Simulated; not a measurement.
With PBEsol in a plane-wave PAW code, TaSiO in the tetragonal phase (P4/nmm; Ta on 2c, Si on 2a, O on 2c) relaxes to a = 3.247 Å, c = 6.911 Å. Its formation energy from the elements is -101 kJ/mol of atoms, with no fitted shifts.

Electronic character: metallic (no gap). Gap from PBEsol with spin–orbit coupling: none (metallic).

An equation-of-state fit gives a bulk modulus of 2060 kbar. The highest mode at Γ lies at 570 cm⁻¹.

The start of the workflow was typed in or built on a structure type; neither database checked (COD, Materials Project) lists it. Its standing as an ambient phase is unchecked. The cell was relaxed with PBEsol under the symmetry of its start; its stability against distortions is not shown here. No spin polarisation was allowed. As this level gives no gap, phonon frequencies hold no LO–TO term and depend on the k-mesh and smearing (Fermi–Dirac, 0.1 eV here). The references are the lowest solids computed at this level, not always the standard phases (solids in place of the gases). Spin–orbit coupling is left out wherever it is not named.

Potentials: the earlier of the program's two PAW sets. The files were generated under PBE; for other functionals the program regenerates the frozen cores, and for LDA and PBEsol the local potential too.
